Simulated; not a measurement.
The start is a database structure of GaCo (Materials Project). The structure is fully relaxed (lattice and positions, P = 0) with PBE (plane waves to 420 eV, PAW, scalar-relativistic). The first steps use a coarse 11×11×11 k-mesh.

Initial structure:
```
GaCo
1.0
    2.84723     0.00000     0.00000
    0.00000     2.84723     0.00000
    0.00000     0.00000     2.84723
Ga Co
1 1
Direct
  0.50000   0.50000   0.50000
  0.00000   0.00000   0.00000
```
Spin-polarised start, with parallel moments on Co.

```json
{
 "outcome": "The space group stays Pm-3m (No. 221) (the run could not lower it); the end is CsCl type, with 2 atoms in the primitive cell",
 "energy_released": "0.01 eV/atom",
 "volume_change": "+3.7 %, from 11.54 to 11.96 Å³/atom",
 "Shortest distances (start → end)": "The closest pairs of elements (up to four, under 3.6 Å), start → end: Co–Ga 2.47 → 2.50 Å; Ga–Ga 2.85 → 2.88 Å; Co–Co 2.85 → 2.88 Å",
 "moments_at_the_end": "zero (the starting moments vanished)",
 "optimiser_moves": "4"
}
```

It ends as:

```cif
data_CoGa
_chemical_formula_sum 'Ga1 Co1'
_space_group_name_H-M_alt 'Pm-3m'
_space_group_IT_number 221
_space_group_name_Hall '-P 4 2 3'
_cell_length_a 2.88165
_cell_length_b 2.88165
_cell_length_c 2.88165
_cell_angle_alpha 90.000
_cell_angle_beta 90.000
_cell_angle_gamma 90.000
loop_
_atom_site_label
_atom_site_type_symbol
_atom_site_symmetry_multiplicity
_atom_site_Wyckoff_symbol
_atom_site_fract_x
_atom_site_fract_y
_atom_site_fract_z
_atom_site_occupancy
Ga1 Ga 1 b 0.50000 0.50000 0.50000 1
Co1 Co 1 a 0.00000 0.00000 0.00000 1
```

Final values are on a 16×16×16 k-mesh of the relaxed cell. No spin polarisation in the result: the starting moments vanished. A magnetic state may lie lower.

The run could not lose the symmetry of its start; a randomly shaken copy of 2 atoms returns to this structure.

All atoms sit on sites fixed by symmetry, so only the cell could relax.
